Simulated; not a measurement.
ZnS (wurtzite, space group No. 186) under volume change, LDA in a plane-wave PAW code, shape and atoms relaxed at each volume.

| V (Å³/atom) | E − E(relaxed) (meV/atom) | P (GPa) | gap on the k-mesh (eV) |
|---|---|---|---|
| 16.912 | 47.8 | 9.98 | 2.61 |
| 17.470 | 20.0 | 6.09 | 2.47 |
| 18.027 | 4.7 | 2.80 | 2.33 |
| 18.585 | 0.0 | 0.00 | 2.19 |
| 19.143 | 4.3 | -2.39 | 2.05 |
| 19.700 | 16.2 | -4.41 | 1.92 |
| 20.258 | 34.6 | -6.12 | 1.80 |

### Question
What does a third-order Birch–Murnaghan fit give for V₀, B₀ and B′?

### Answer
V₀ = 18.58 Å³/atom, B₀ = 85.9 GPa, B′ = 4.4.

### Question
How does the gap respond to pressure near equilibrium?

### Answer
dE_g/d ln V ≈ -4.5 eV, so dE_g/dP = −(dE_g/d ln V)/B₀ ≈ 52 meV/GPa (for the gap sampled on this mesh).

Space group P6_3mc (wurtzite). Symmetry was held in the LDA relaxation.

Potentials: the earlier of the program's two PAW sets. The files were generated under PBE; for other functionals the program regenerates the frozen cores, and for LDA and PBEsol the local potential too.
